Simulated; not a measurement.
Be$_{3}$N$_{2}$ in space group R3m (No. 160; Pearson symbol hR5) at seven volumes, the unnamed program at the HSE06 level (PAW), shape and atoms relaxed at each. One row is withheld.

```json
[
 {"V (Å³/atom)": "6.103", "P (GPa)": "25.06", "gap on the k-mesh (eV)": "4.14"},
 {"V (Å³/atom)": "6.304", "P (GPa)": "15.52", "gap on the k-mesh (eV)": "4.10"},
 {"V (Å³/atom)": "6.506", "P (GPa)": "7.22", "gap on the k-mesh (eV)": "4.07"},
 {"V (Å³/atom)": "6.707", "P (GPa)": "-0.02", "gap on the k-mesh (eV)": "4.03"},
 {"V (Å³/atom)": "6.908", "P (GPa)": "?", "gap on the k-mesh (eV)": "?"},
 {"V (Å³/atom)": "7.109", "P (GPa)": "-11.83", "gap on the k-mesh (eV)": "3.95"},
 {"V (Å³/atom)": "7.310", "P (GPa)": "-16.64", "gap on the k-mesh (eV)": "3.91"}
]
```

Task: Fit the shown pressures and predict the withheld one.

Result: Third-order Birch–Murnaghan: P = (3/2)B₀(x^(7/2) − x^(5/2))[1 + (3/4)(B′ − 4)(x − 1)] with x = (V₀/V)^(2/3). Least squares on the six rows gives V₀ = 6.706 Å³/atom, B₀ = 225.1 GPa, B′ = 3.54. At V = 6.908, x = 0.9804 and P = -6.34 GPa. The run itself gave -6.32 GPa.

Task: Do the same for the gap.

Result: A parabola in y = ln(V/V₀) gives E_g = 4.03 + (-1.3)y + (-1)y² eV; at y = 0.0297 that is 3.99 eV. The run gave 3.99 eV.

The workflow started from a Materials Project entry (that database holds measured and hypothetical structures alike); the Crystallography Open Database copy checked does not list it. COD files the formula under space group No. 206. Its standing as an ambient phase is unchecked. The cell was relaxed with HSE06 under the symmetry of its start; its stability against distortions is not shown here.

Potentials: the later of the program's two PAW sets.
